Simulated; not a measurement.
## Alloying Ti with Zr

These are results of DFT r2SCAN, scalar-relativistic, plane waves, PAW, not measurements. (500 eV cutoff, 14×10×8 k-mesh, Gaussian smearing of 0.10 eV, no spin polarisation)

Starting point, cell and atoms relaxed:

```
CELL_PARAMETERS angstrom
-2.93580 0.00000 0.00000
0.00000 0.00000 -4.63619
0.00000 -5.08495 0.00000
ATOMIC_POSITIONS crystal
Ti 0.50000 0.75000 0.16667
Ti 0.00000 0.75000 0.66667
Ti 0.00000 0.25000 0.33333
Ti 0.50000 0.25000 0.83333
```

Zr takes some of the 4 Ti sites (atoms counted from 1 in the order above); cell and atoms are relaxed within the symmetry of each ordered start. The mixing energy is per mixed site over the two end members in this structure and cell, which needn't be the stable phases, so a gain doesn't show that the mixture is stable. These are small ordered cells, not random alloys.

```csv
x(Zr),sites with Zr,ΔH_mix (meV/site),V (Å³/atom),excess V (%),space group
0.000,none,0.0,17.30,0.00,P6_3/mmc (194)
0.250,3,55.5,18.89,0.19,Pmm2 (25)
0.500,1 3,?,?,?,?
0.500,1 2,?,?,?,?
0.750,1 2 4,49.8,21.98,0.16,Pmm2 (25)
1.000,all,0.0,23.50,0.00,P6_3/mmc (194)
```

Problem. Fill in the row with Zr on sites 1 3.

Solution. ΔH_mix 85.4 meV/site; V 20.46 Å³/atom; excess V 0.30 %; space group Pmmn (59).

Problem. Fill in the row with Zr on sites 1 2.

Solution. ΔH_mix 85.8 meV/site; V 20.49 Å³/atom; excess V 0.45 %; space group P-6m2 (187).

Cost: 6 runs of about 48 core-minutes in all, on Arm Neoverse V1 (shared hosts).